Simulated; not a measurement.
## Is this AlNi4 stable against decomposition?

Method: DFT PBE, scalar-relativistic, plane waves, PAW. All cells share a 420 eV cutoff and Γ-centred k meshes spaced at most about 0.3 Å⁻¹ (about 0.25 or finer for metals, 2π included). Spin is collinear.

Formation energies are uncorrected and refer to the elements' standard structures at the same level.

Temperature and zero-point effects are left out. Another magnetic order may lie lower.

The competitors are the elements and 7 reference phases of this chemical system (from databases or known types: Al3Ni, Al3Ni2, Al3Ni5, Al4Ni3, AlNi, AlNi2, AlNi3), relaxed at the same level; other known phases may be missing.

The candidate was reached from: Al and Ni ordered on hcp sites.

```
Al Ni
1.0
     2.59712    0.00000    0.00000
    -1.29856    2.24917    0.00000
     0.00000    0.00000   19.73405
Al Ni
2 8
Direct
  0.33333 0.66667 0.75000
  0.66667 0.33333 0.25000
  0.33333 0.66667 0.15196
  0.33333 0.66667 0.34804
  0.66667 0.33333 0.65196
  0.66667 0.33333 0.84804
  0.33333 0.66667 0.95019
  0.33333 0.66667 0.54981
  0.66667 0.33333 0.04981
  0.66667 0.33333 0.45019
```

The lowest competing mixture at this composition:

| phase | space group | source | share of atoms | ΔE_f (eV/atom) |
| --- | --- | --- | --- | --- |
| Ni | - | element | 0.2000 | -0.0004 |
| AlNi3 | Pm-3m (No. 221) | Materials Project | 0.8000 | -0.431 |

The lowest database cell of Ni (-0.0004) lies slightly below the reference, hence the non-zero entry.

Question: What are the hull's energy here, the candidate's formation energy and its margin?

Answer: The hull lies at -0.345 eV/atom, the weighted sum of the last column. The candidate has -0.107 eV/atom, which is 0.24 eV/atom above it. The candidate matches no cell in the subsets of the Crystallography Open Database and the Materials Project at hand. A phase this far over the hull is unlikely to be made. It carries parallel moments up to 0.6 μB.
